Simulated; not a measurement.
Phonons of a relaxed structure of K by density-functional perturbation theory (low response-accuracy setting, no LO–TO term) at Γ and zone-boundary points with q components 0 or ½ of the primitive reciprocal vectors. Method: PBEsol (plane waves to 420 eV, PAW, scalar-relativistic). Γ-centred k-mesh 14×14×14, Fermi–Dirac smearing 0.05 eV. The values are rounded to 5 cm⁻¹; in metals and narrow-gap cells they move by 10 % and more with mesh and smearing.

```
CELL_PARAMETERS angstrom
     -2.60850     2.60850     2.60850
      2.60850    -2.60850     2.60850
      2.60850     2.60850    -2.60850
ATOMIC_POSITIONS crystal
  K  0.00000 0.00000 0.00000
```

Space group Im-3m (No. 229), bcc (W type).

```tsv
q	wavenumbers (cm⁻¹; i marks imaginary)
Γ	0 (×3)
N (½, 0, 0)	15, 50, 80
H (½, ½, ½)	75 (×3)
```

No instability shows at these points (nothing beyond 15i cm⁻¹, the threshold used here). Other wavevectors were not sampled, so this does not prove stability.

No spin polarisation in the result.
